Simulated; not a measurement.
TlCl:
```xyz
2
Lattice="3.9175 0.0000 0.0000 0.0000 3.9175 0.0000 0.0000 0.0000 3.9175" Properties=species:S:1:pos:R:3 pbc="T T T"
Tl     0.0000     0.0000     0.0000
Cl     1.9587     1.9587     1.9587
```

Relaxed with PBE+D3(BJ).

### Question
Give charges and volumes of the independent atoms from Bader basins, PBE+D3(BJ) (plane waves, PAW).

### Answer


```json
[
 {"atom": "Tl1", "Bader charge (e)": "+0.72", "Bader volume (Å³)": "30.0"},
 {"atom": "Cl2", "Bader charge (e)": "-0.72", "Bader volume (Å³)": "30.1"}
]
```

Space group Pm-3m (CsCl type). The cell was relaxed with PBE+D3(BJ) under the symmetry of its start; phonons on a q-mesh show weakly imaginary modes. Spin–orbit coupling is left out wherever it is not named.

Potentials: the later of the program's two PAW sets.
